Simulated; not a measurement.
YGa₂:
Space group P6/mmm (No. 191); a = b = 4.2152 Å, c = 4.1209 Å, α = β = 90.00°, γ = 120.00°

```json
[
 {"atom": "Ga", "site": "2d", "symmetry": "-6m2", "x": "0.3333", "y": "0.6667", "z": "0.5000"},
 {"atom": "Y", "site": "1a", "symmetry": "6/mmm", "x": "0.0000", "y": "0.0000", "z": "0.0000"}
]
```

Relaxed at zero pressure with DFT-PBE with PAW potentials.

Question: The volume is raised by 3 % and shape and atoms relax at that volume. What pressure results, and how do the axes share the change?

Answer: -2.0 GPa; a 0.7 %, b 0.7 %, c 1.5 %; the energy rises by 4 meV/atom.

Question: Give the new structure.

Answer: 
Space group P6/mmm (No. 191); a = 4.2459 Å, b = 4.2459 Å, c = 4.1835 Å, α = 90.00°, β = 90.00°, γ = 120.00°

| atom | site | symmetry | x | y | z |
|---|---|---|---|---|---|
| Ga | 2d | -6m2 | 0.3333 | 0.6667 | 0.5000 |
| Y | 1a | 6/mmm | 0.0000 | 0.0000 | 0.0000 |

The phase is kept; no other phase was compared at this pressure.

The workflow started from an entry of the Crystallography Open Database (COD). Whether it is the stable phase at ambient conditions was not checked. The cell was relaxed with PBE under the symmetry of its start; whether a distortion lowers the energy is not shown. The run is not spin-polarised. Axis ratios of metals converge slowly with the k-mesh, so a and c are less sure than the volume.

Potentials: the later of the program's two PAW sets.
